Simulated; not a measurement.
ZrRu:
```cif
data_RuZr
_chemical_formula_sum 'Zr1 Ru1'
_space_group_name_H-M_alt 'Pm-3m'
_space_group_IT_number 221
_space_group_name_Hall '-P 4 2 3'
_cell_length_a 3.20920
_cell_length_b 3.20920
_cell_length_c 3.20920
_cell_angle_alpha 90.000
_cell_angle_beta 90.000
_cell_angle_gamma 90.000
loop_
_atom_site_label
_atom_site_type_symbol
_atom_site_symmetry_multiplicity
_atom_site_Wyckoff_symbol
_atom_site_fract_x
_atom_site_fract_y
_atom_site_fract_z
_atom_site_occupancy
Zr1 Zr 1 b 0.50000 0.50000 0.50000 1
Ru1 Ru 1 a 0.00000 0.00000 0.00000 1
```

Relaxed with LDA.

Problem. Decompose the optical modes at the zone centre into irreducible representations, and say which are infrared and Raman allowed.

Solution. Point group m-3m: Γ_opt = T1u. Infrared: T1u. Raman: none.

Problem. Assign frequencies (DFPT, DFT-LDA with PAW potentials).

Solution. T1u 192 cm⁻¹.

The first step of the workflow began from a Materials Project structure, measured or hypothetical; the Crystallography Open Database files this formula in space group No. 221, but the cells were not matched. Its standing as an ambient phase is unchecked. The cell was relaxed with LDA under the symmetry of its start; of distortions, only those at the zone centre were tested. The run is not spin-polarised. As this level gives no gap, phonon frequencies hold no LO–TO term and depend on the k-mesh and smearing (Fermi–Dirac, 0.1 eV here).

Potentials: the later of the program's two PAW sets.
